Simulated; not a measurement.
This cell of CaTiO$_{3}$ (cubic perovskite) is off equilibrium:

```
CaTiO3
1.0
    7.68283     0.00000     0.00000
    3.84142     3.84142     0.00000
    0.00000     0.00000     3.84142
Ca Ti O
2 2 6
Direct
  0.00000   0.00000   0.00000
  0.50000   0.00000   0.00000
  0.00000   0.50000   0.50000
  0.50000   0.50000   0.50000
  0.74132   0.50000   0.50000
  0.25868   0.50000   0.50000
  0.00000   0.50000   0.00000
  0.50000   0.50000   0.00000
  0.24132   0.01736   0.50000
  0.75868   0.98264   0.50000
```

Calculation: PBEsol (plane waves to 420 eV, PAW, scalar-relativistic). k mesh 9×9×9 (Γ-centred), Fermi-Dirac smearing 0.05 eV. Stress and pressure are positive under compression. CaTiO3 is run without spin polarisation. CaTiO3 was relaxed with its symmetry unable to fall. The PAW data are the program's earlier set. This is a high-temperature form of CaTiO3.

Problem. What forces act on the atoms (eV/Å, Cartesian)?

Solution. 
```json
[
 {"atom": "Ca1", "Fx": "0.000", "Fy": "0.000", "Fz": "0.000"},
 {"atom": "Ca2", "Fx": "0.000", "Fy": "0.000", "Fz": "0.000"},
 {"atom": "Ti3", "Fx": "0.000", "Fy": "0.000", "Fz": "0.000"},
 {"atom": "Ti4", "Fx": "0.000", "Fy": "0.000", "Fz": "0.000"},
 {"atom": "O5", "Fx": "1.378", "Fy": "0.000", "Fz": "0.000"},
 {"atom": "O6", "Fx": "-1.378", "Fy": "0.000", "Fz": "0.000"},
 {"atom": "O7", "Fx": "0.000", "Fy": "0.000", "Fz": "0.000"},
 {"atom": "O8", "Fx": "0.000", "Fy": "0.000", "Fz": "0.000"},
 {"atom": "O9", "Fx": "0.000", "Fy": "-1.378", "Fz": "0.000"},
 {"atom": "O10", "Fx": "0.000", "Fy": "1.378", "Fz": "0.000"}
]
```

Problem. What is the stress tensor (GPa)?

Solution. 
```
   1.49     0.00     0.00
   0.00     1.49     0.00
   0.00     0.00     0.61
```
The pressure, a third of the trace, is 1.20 GPa.

(A displaced cell: forces are minus the slopes of the energy, force constants its curvatures, and phonons follow from these.)
